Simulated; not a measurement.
CdSe (zinc blende, space group No. 216) at seven volumes, LDA in a plane-wave PAW code, scaled uniformly. One row is withheld.

```json
[
 {"V (Å³/atom)": "24.662", "P (GPa)": "6.83", "gap on the k-mesh (eV)": "0.59"},
 {"V (Å³/atom)": "25.475", "P (GPa)": "4.15", "gap on the k-mesh (eV)": "0.53"},
 {"V (Å³/atom)": "26.288", "P (GPa)": "1.90", "gap on the k-mesh (eV)": "0.46"},
 {"V (Å³/atom)": "27.101", "P (GPa)": "0.00", "gap on the k-mesh (eV)": "0.40"},
 {"V (Å³/atom)": "27.914", "P (GPa)": "?", "gap on the k-mesh (eV)": "?"},
 {"V (Å³/atom)": "28.727", "P (GPa)": "-2.94", "gap on the k-mesh (eV)": "0.29"},
 {"V (Å³/atom)": "29.540", "P (GPa)": "-4.08", "gap on the k-mesh (eV)": "0.23"}
]
```

Question: Fit the shown pressures and predict the withheld one.

Answer: P = (3/2)B₀(x^(7/2) − x^(5/2))[1 + (3/4)(B′ − 4)(x − 1)] with x = (V₀/V)^(2/3). Least squares on the six rows gives V₀ = 27.102 Å³/atom, B₀ = 57.9 GPa, B′ = 4.70. At V = 27.914, x = 0.9805 and P = -1.59 GPa. The run itself gave -1.59 GPa.

Question: Do the same for the gap.

Answer: A parabola in y = ln(V/V₀) gives E_g = 0.40 + (-2.0)y + (0)y² eV; at y = 0.0295 that is 0.34 eV. The run gave 0.35 eV.

Space group F-43m (zinc blende). Symmetry was held in the LDA relaxation; phonons on a q-mesh show no instability. Spin–orbit coupling is left out wherever it is not named.

Potentials: the later of the program's two PAW sets.
